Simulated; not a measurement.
# FeI2: settings compared

The command:

```bash
dft run input.yaml --threads 1 --pin off --max-ram 2560MiB --backend cpu --events-out ev --progress --plain --runs-dir out
```

Input:

```yaml
crystal:
  lattice:
    - [4.13858728, 0.0, 0.0]
    - [-2.06929414, 3.58412611, 0.0]
    - [0.0, 0.0, 6.78489668]
  atoms:
    - { symbol: Fe, position: [0.0, 0.0, 0.0] }
    - { symbol: I, position: [0.33333, 0.66667, 0.25] }
    - { symbol: I, position: [0.66667, 0.33333, 0.75] }
  symmetry: { tolerance: 0.0003 }
kpoints:
  mp_grid: { grid: [5, 5, 3], shift: [0, 0, 0] }
magnetization:
  spin_polarized: false
scf:
  occupations: { method: cold, width: 0.0396 }
hamiltonian:
  pseudopotentials: { kind: paw }
  xc: pbesol
basis:
  ecutwfc: 420
output:
  forces: true
  stress: true
  eigenvalues: true
  write_density: true
  write_potential: true
  elf: true
  volumetric_format: npy
relax:
  max_steps: 40
  cell: {}
```

Origin of the cell: a known structure type with other elements, at an estimated volume, so it need not be a known compound.

Output of this run (shortened):

```
Warning: the atoms were moved onto the symmetric positions of the space group found under crystal.symmetry.tolerance 3.0e-4 (fractional; no operation is sought that the atoms, as they stand i […]
Pseudopotentials: kind: paw
Pseudopotential: Fe, paw, valence charge 16, recommended cutoff 420 eV (normal), Fe.paw
Pseudopotential: I, paw, valence charge 17, recommended cutoff 420 eV (normal), I.paw
Functional definition: PBEsol
  exchange = pbesol_x
  correlation = pbesol_c
Crystal: 3 atoms, lattice volume = 100.642 Å³
Basis set: ecut = 420 eV, 1967 PW (Γ), exchange–correlation on 60×60×96 points (8 copies of the dense FFT grid, shifted against one another)
Bands: 30, of which v1, the nominal top of the filled ones, is band 25 counted from 1 (24 counted from 0)
Symmetry: 12 space group operations
Space group: P-3m1 (ITA 164), of the structure as read, at distance tolerance 1.4e-3 Å
k-points: 12 of 75
[… 5 lines left out …]
Initial density: superposition of atomic densities (neutral atoms: chi_scale 0, normalization atom), corrected by the library's trained network
Functional: x = pbesol(κ = 0.804, μ = 0.123457), c = pbesol(β = 0.046)
SCF iter   1: F=—  HF=-19311.790759 eV  Δρ=1.01e-2  dr2=4.35e-2
SCF iter   2: F=—  HF=-19311.795194 eV  S|Δr|=   1.84e-2  Δρ=9.39e-3  dr2=9.13e-2  defer=8
SCF iter   3: F=—  HF=-19311.785498 eV  S|Δr|=   7.80e-3  Δρ=4.38e-3  dr2=1.39e-2  defer=8
SCF iter   4: F=—  HF=-19311.783961 eV  S|Δr|=   1.13e-3  Δρ=1.76e-3  dr2=1.56e-3  defer=8
SCF iter   5: F=—  HF=-19311.783811 eV  S|Δr|=   1.73e-4  Δρ=3.85e-4  dr2=1.32e-4  defer=8
[… 2 lines left out …]
SCF iter   8: F=—  HF=-19311.783863 eV  S|Δr|=   6.35e-5  Δρ=2.15e-5  dr2=7.17e-7  defer=8
SCF iter   9: F=-19311.783869 eV  HF=-19311.783869 eV  S|Δr|=   2.32e-5  Δρ=5.49e-6  dr2=3.58e-8
SCF iter  10: F=—  HF=-19311.786710 eV  Δρ=2.44e-5  dr2=7.40e-7
SCF iter  11: F=—  HF=-19311.786711 eV  S|Δr|=   4.31e-8  Δρ=9.88e-5  dr2=1.04e-5  recentre
SCF iter  12: F=-19311.786710 eV  HF=-19311.786710 eV  S|Δr|=   3.09e-8  Δρ=3.63e-6  dr2=1.96e-8
relax step   1: F+E_penalty+E_count = -19311.786710 eV  Δ(F+E_penalty+E_count) = +0.000e0 eV  max|allowed force component| = 2.059e0 eV/Å  Δτ_max = 0.0000 Å  P = -10.125 GPa  Ω = 100.642 Å³ […]
relax step   2: F+E_penalty+E_count = -19312.873964 eV  Δ(F+E_penalty+E_count) = -1.087e0 eV  max|allowed force component| = 1.182e0 eV/Å  Δτ_max = 0.1978 Å  P = -7.740 GPa  Ω = 93.271 Å³  en […]
relax step   3: F+E_penalty+E_count = -19313.308782 eV  Δ(F+E_penalty+E_count) = -4.348e-1 eV  max|allowed force component| = 6.333e-1 eV/Å  Δτ_max = 0.1493 Å  P = +0.713 GPa  Ω = 82.541 Å³ […]
relax step   4: F+E_penalty+E_count = -19313.355933 eV  Δ(F+E_penalty+E_count) = -4.715e-2 eV  max|allowed force component| = 1.418e-1 eV/Å  Δτ_max = 0.1143 Å  P = -0.180 GPa  Ω = 78.958 Å³ […]
relax step   5: F+E_penalty+E_count = -19313.358948 eV  Δ(F+E_penalty+E_count) = -3.015e-3 eV  max|allowed force component| = 1.339e-2 eV/Å  Δτ_max = 0.0136 Å  P = -0.080 GPa  Ω = 79.241 Å³ […]
relax step   6: F+E_penalty+E_count = -19313.359329 eV  Δ(F+E_penalty+E_count) = -3.811e-4 eV  max|allowed force component| = 1.023e-2 eV/Å  Δτ_max = 0.0038 Å  P = +0.019 GPa  Ω = 78.884 Å³ […]
relax step   7: F+E_penalty+E_count = -19313.359676 eV  Δ(F+E_penalty+E_count) = -3.475e-4 eV  max|allowed force component| = 2.735e-3 eV/Å  Δτ_max = 0.0104 Å  P = -0.023 GPa  Ω = 78.405 Å³ […]
relax step   8: F+E_penalty+E_count = -19313.359730 eV  Δ(F+E_penalty+E_count) = -5.332e-5 eV  max|allowed force component| = 2.954e-4 eV/Å  Δτ_max = 0.0030 Å  P = +0.005 GPa  Ω = 78.214 Å³ […]
relax step   9: F+E_penalty+E_count = -19313.355820 eV  Δ(F+E_penalty+E_count) = +3.909e-3 eV  max|allowed force component| = 3.427e-4 eV/Å  Δτ_max = 0.0000 Å  P = -0.005 GPa  Ω = 78.214 Å³  stress off target by 7.58e-3 GPa […]
SCF 9 converged in 8 iterations: F = -19313.355820 eV  dr2 = 2.22e-11
basis re-selected at this cell: Δ(F+E_penalty+E_count) = +3.909e-3 eV, ΔP = -0.010 GPa vs the last step (what re-selecting the basis moved, of the pressure what is left beyond the Pulay corre […]
SCF converged after 8 iterations
Stability not checked: this state was not tested for a lower state beside it, because cold or Methfessel-Paxton smearing, or corrected tetrahedra, fill the levels in a way that the test cannot read (fill_not_monotonic; […]
Free energy (F): -19313.355820 eV
Harris-Foulkes:  -19313.355820 eV  (|F-HF|=2.18e-11)
Internal energy: -19313.355820 eV  (E = F + TS)
E sigma→0 (E₀):  -19313.355820 eV
Fermi energy:    10.814439 eV
--- Per-component energies (eV) ---
  E_band       = -985.398405
  E_kinetic    = 735.965461
  E_local      = -7523.247514  (includes V_loc(G=0)·N_el)
  E_nonlocal   = 44.496419
  E_hartree    = 3650.640375
  E_xc         = -372.333290
  E_vxc        = -409.580529  (∫ρ·V_xc dr)
  E_paw        = -10809.868537  (= ΣΔE_a)
  E_vpaw       = -1134.313996  (= ΣTr[D̂ρ^β])
  E_aug_tail   = 0.000860  (compensation charges beyond the density's cutoff)
  E_ewald      = -5040.013080
  E_core_change = 1.003486  (= ΣΔE_core)
  E_smearing   = 0.000000  (= −TS)
  Σ components = -19313.355820   (vs F -19313.355820, Δ=0.00e0)
--- Forces (eV/Å), atoms counted from 1 ---
  atom   1  Fe     0.000000     0.000000     0.000000
  atom   2  I      0.000000     0.000000    -0.000343
  atom   3  I     -0.000000    -0.000000     0.000343
  max |Σ_I F_I| component: 5.78e-19 eV/Å
--- Stress (GPa, compression-positive) ---
       -0.003209      -0.000000       0.000000
       -0.000000      -0.003209       0.000000
       -0.000000       0.000000      -0.007579
  P = ⅓ Tr σ = -0.0047 GPa (-0.047 kbar)
--- Relaxed structure (8 steps of the walk, 8 accepted, 1 SCFs on fresh bases) ---
  F+E_penalty+E_count = -19313.355820 eV   max|allowed force component| = 3.427e-4 eV/Å   (the final SCF, on the basis selected at the relaxed cell)
  cell:  # Å, volume = 78.2140 Å³
    - [3.798683, 2.649e-7, 2.117e-17]
    - [-1.899342, 3.289756, 0.0]
    - [3.472e-17, 2.004e-17, 6.258750]
  atoms:
    - { symbol: Fe, position: [0.0, 0.0, 0.0] }
    - { symbol: I, position: [0.333333, 0.666667, 0.216217] }
    - { symbol: I, position: [0.666667, 0.333333, 0.783783] }
```

The same input was run again with these changes:

1. `magnetization` { spin_polarized: false } → { spin_polarized: true } (starts: ferro); typed moments: Fe1 2, I2 1, I3 3
2. `magnetization` { spin_polarized: false } → { spin_polarized: true } (starts: flip); typed moments: none
3. `scf.convergence.dr2_threshold` default → 1.0e-06; `hamiltonian.hubbard` default → { sites: [{ species: Fe, l: d, u_eff: 4.0 }], double_counting: fll }
4. `relax.f_tol` default → 0.005; `relax.max_displacement` default → 0.3

```tsv
run	end	SCF iterations	volume (Å³/atom)	max force component (eV/Å)	moment (μB)	ΔE(σ→0) (meV/atom)
base	converged	84	26.07	0.000	–	0
1	converged	68	29.97	0.001	4.00	-66.64
2	converged	73	29.97	0.001	4.00	-66.64
3	converged	61	28.05	0.000	–	–
4	converged	91	26.07	0.000	–	0.00
```

Energies are compared only where functional, datasets, charge and starting cell are the same.

Run 1, 2 relaxed to another structure than the base run, so its differences aren't those of the setting alone.

Caveats of the base run: no spin-orbit coupling, though heavy elements are present; the relaxation held the start's symmetry, so the end may be a saddle point.

Run 1: one start, so the magnetic state may not be the lowest; the k mesh is coarse if the cell is a metal; typed moments were cut to what the open shells hold.
Run 2: one start, so the magnetic state may not be the lowest; spin is on but no moment was typed; the k mesh is coarse if the cell is a metal.
Run 3: the SCF threshold is loose for forces.

Time of the base run: 37 s on 1 thread of Intel(R) Xeon(R) Platinum 8375C CPU @ 2.90GHz (Ice Lake), on a shared host, peak memory 0.44 GiB, from the program's own first density.
